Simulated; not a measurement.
## Equation of state of BaCu4As2

A database entry relaxed whole under r2SCAN (R-3m):

```
Ba Cu As
1.0
     2.09001    1.20667    8.26275
    -2.09001    1.20667    8.26275
     0.00000   -2.41334    8.26275
Ba Cu As
1 4 2
Direct
  0.00000 0.00000 0.00000
  0.14488 0.14488 0.14488
  0.85512 0.85512 0.85512
  0.44434 0.44434 0.44434
  0.55566 0.55566 0.55566
  0.24292 0.24292 0.24292
  0.75708 0.75708 0.75708
```

The cell was scaled uniformly, its shape held, and the atoms relaxed at each volume with plane-wave PAW DFT (r2SCAN, 500 eV, 8×8×8 Γ-centred mesh, fermi-dirac occupations of width 0.100 eV; no spin, no spin-orbit coupling). One row is withheld.

| volume (Å³/atom) | energy over the lowest (meV/atom) | pressure (GPa) |
| --- | --- | --- |
| 16.790 | 19.2 | 6.05 |
| 17.147 | ? | ? |
| 17.504 | 2.0 | 1.79 |
| 17.861 | 0.0 | 0.01 |
| 18.219 | 1.7 | -1.58 |
| 18.576 | 6.8 | -2.98 |
| 18.933 | 14.9 | -4.24 |

Fit the pressures of the other rows to the third-order Birch-Murnaghan form.

With f = [(V₀/V)^(2/3) − 1]/2 and P = 3B₀f(1 + 2f)^(5/2)[1 + 3(B₀′ − 4)f/2], least squares gives V₀ = 17.86 Å³ an atom, B₀ = 83.9 GPa and B₀′ = 4.9; the rows miss the fit by less than 0.01 GPa. The slope of the energies differs from these pressures by less than 0.05 GPa.

What does the withheld row hold?

The fit gives 3.79 GPa at 17.147 Å³; the run gave 3.80 GPa and 8.2 meV an atom.

Caveats: the shape of the cell was held, so B₀ is an upper bound where the axes differ in stiffness; 0 K, fixed nuclei; the symmetry was kept, and this need not be the phase that is stable at 0 K; one mesh for all volumes; pressure is positive in compression.

Run times: 8 timed runs behind this (inputs of 7 atoms) took 1.8 to 2.7 min of wall time each (median 2.3 min), on 2 threads of Intel Xeon Platinum 8488C (Sapphire Rapids). Launch command: `dft run input.yaml --threads 2 --pin off --max-ram 5632MiB --backend cpu --events-out ev --progress --plain --runs-dir out`. The hosts were shared, so the times are rough. The program was a development build.
